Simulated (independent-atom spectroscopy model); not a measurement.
# X-ray reflectivity of CuO / La₂O₃ / SrTiO₃

Model calculation of the specular X-ray reflectivity by Parratt recursion with Névot-Croce roughness and Henke factors; no beam divergence or background; θ is the grazing angle of incidence, not 2θ. Photon energy 8047.8 eV; layers from the top.

```tsv
layer	density (g/cm³)	thickness (nm)	roughness of its top (nm)
CuO	5.55	11.8	0.2
La₂O₃	6.13	44.9	0.36
SrTiO₃	5.12	substrate	0.74
```

(θ (°), log₁₀ R): (0.070, 0.00), (0.090, 0.00), (0.110, -0.01), (0.130, -0.01), (0.150, -0.01), (0.170, -0.01), (0.190, -0.01), (0.210, -0.02), (0.230, -0.02), (0.250, -0.02), (0.270, -0.03), (0.290, -0.05), (0.310, -0.09), (0.330, -0.24), (0.350, -0.54), (0.370, -0.93), (0.390, -1.23), (0.410, -1.50), (0.430, -1.55), (0.450, -1.65), (0.470, -1.65), (0.490, -1.65), (0.510, -1.75), (0.530, -1.78), (0.550, -1.81), (0.570, -1.95), (0.590, -2.05), (0.610, -2.10), (0.630, -2.25), (0.650, -2.41), (0.670, -2.44), (0.690, -2.54), (0.710, -2.70), (0.730, -2.68), (0.750, -2.66), (0.770, -2.74), (0.790, -2.76), (0.810, -2.69), (0.830, -2.72), (0.850, -2.80), (0.870, -2.79), (0.890, -2.79), (0.910, -2.89), (0.930, -2.99), (0.950, -3.00), (0.970, -3.06), (0.990, -3.20), (1.010, -3.29), (1.030, -3.28), (1.050, -3.35), (1.070, -3.46), (1.090, -3.44), (1.110, -3.39), (1.130, -3.43), (1.150, -3.46), (1.170, -3.40), (1.190, -3.39), (1.210, -3.45), (1.230, -3.49), (1.250, -3.47)

The reflectivity stays below one half from 0.35° on. Away from its ends the grid shows 4 minima deeper than 0.02 in log₁₀ R, and log₁₀ R is -3.5 at 1.25°. Above the critical angle this step would barely resolve the fastest fringes.
